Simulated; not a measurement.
ScMo3C:
```
ScMo3C
1.0
    4.21706     0.00000     0.00000
    0.00000     4.21706     0.00000
    0.00000     0.00000     4.21706
Sc Mo C
1 3 1
Direct
  0.00000   0.00000   0.00000
  0.00000   0.50000   0.50000
  0.50000   0.00000   0.50000
  0.50000   0.50000   0.00000
  0.50000   0.50000   0.50000
```

Relaxed with r²SCAN.

Map the valence electron density (e/Å³), cut off at 2 on the plane through (0.000, 0.000, 0.000) spanned by u = [1, 0, 0] and v = [0, 1, 1] in lattice vectors, from plane-wave PAW r²SCAN.

x is the fraction of u, y of v (the angle between them is 90°; rows are the nearest grid lines); atoms in the plane: Sc at (0.00, 0.00), Mo at (0.00, 0.50), C at (0.50, 0.50).
```
y \ x   0.000  0.0952  0.190  0.286  0.381  0.476  0.524  0.619  0.714  0.810  0.905   1.00
------  -----  ------  -----  -----  -----  -----  -----  -----  -----  -----  -----  -----
1.00     2.00    2.00  0.958  0.157  0.139  0.147  0.147  0.139  0.157  0.958   2.00   2.00
0.933    2.00    2.00  0.563  0.158  0.154  0.163  0.163  0.154  0.158  0.563   2.00   2.00
0.833   0.352   0.272  0.192  0.191  0.213  0.230  0.230  0.213  0.191  0.192  0.272  0.352
0.767   0.187   0.189  0.198  0.217  0.246  0.269  0.269  0.246  0.217  0.198  0.189  0.187
0.700   0.325   0.285  0.242  0.253  0.308  0.360  0.360  0.308  0.253  0.242  0.285  0.325
0.600    2.00    2.00  0.634  0.448  0.795   1.20   1.20  0.795  0.448  0.634   2.00   2.00
0.533    2.00    2.00   1.51  0.682   1.37   1.62   1.62   1.37  0.682   1.51   2.00   2.00
0.467    2.00    2.00   1.51  0.682   1.37   1.62   1.62   1.37  0.682   1.51   2.00   2.00
0.400    2.00    2.00  0.634  0.448  0.795   1.20   1.20  0.795  0.448  0.634   2.00   2.00
0.300   0.325   0.285  0.242  0.253  0.308  0.360  0.360  0.308  0.253  0.242  0.285  0.325
0.233   0.187   0.189  0.198  0.217  0.246  0.269  0.269  0.246  0.217  0.198  0.189  0.187
0.167   0.352   0.272  0.192  0.191  0.213  0.230  0.230  0.213  0.191  0.192  0.272  0.352
0.0667   2.00    2.00  0.563  0.158  0.154  0.163  0.163  0.154  0.158  0.563   2.00   2.00
0.000    2.00    2.00  0.958  0.157  0.139  0.147  0.147  0.139  0.157  0.958   2.00   2.00
```

The density is the valence pseudo-density with augmentation charge, so density and ELF within about 1 Å of a nucleus are not all-electron values.

Space group Pm-3m (anti-perovskite). The start of the workflow was typed in or built on a structure type; neither database checked (COD, Materials Project) lists it. Its standing as an ambient phase is unchecked. Symmetry was held in the r²SCAN relaxation; its stability against distortions is not shown here. No spin polarisation was allowed.

Potentials: the earlier of the program's two PAW sets. The files were generated under PBE; for other functionals the program regenerates the frozen cores, and for LDA and PBEsol the local potential too.
